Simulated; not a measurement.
AlNi3 (Cu3Au type, Pm-3m) at seven volumes, plane-wave PAW PBEsol, scaled uniformly. One row is withheld.

```
V (Å³/atom)  P (GPa)
-----------  -------
9.916          23.72
10.243             ?
10.569          6.62
10.896         -0.01
11.223         -5.63
11.550        -10.38
11.877        -14.41
```

Task: Fit the shown pressures and predict the withheld one.

Result: Third-order Birch–Murnaghan: P = (3/2)B₀(x^(7/2) − x^(5/2))[1 + (3/4)(B′ − 4)(x − 1)] with x = (V₀/V)^(2/3). Least squares on the six rows gives V₀ = 10.895 Å³/atom, B₀ = 203.1 GPa, B′ = 4.55. At V = 10.243, x = 1.0420 and P = 14.43 GPa. The run itself gave 14.46 GPa.

The cell was relaxed with PBEsol under the symmetry of its start. Magnetic state: ferromagnetic, the only order run, not a proven ground state.

Potentials: the earlier of the program's two PAW sets. The files were generated under PBE; for other functionals the program regenerates the frozen cores, and for LDA and PBEsol the local potential too.
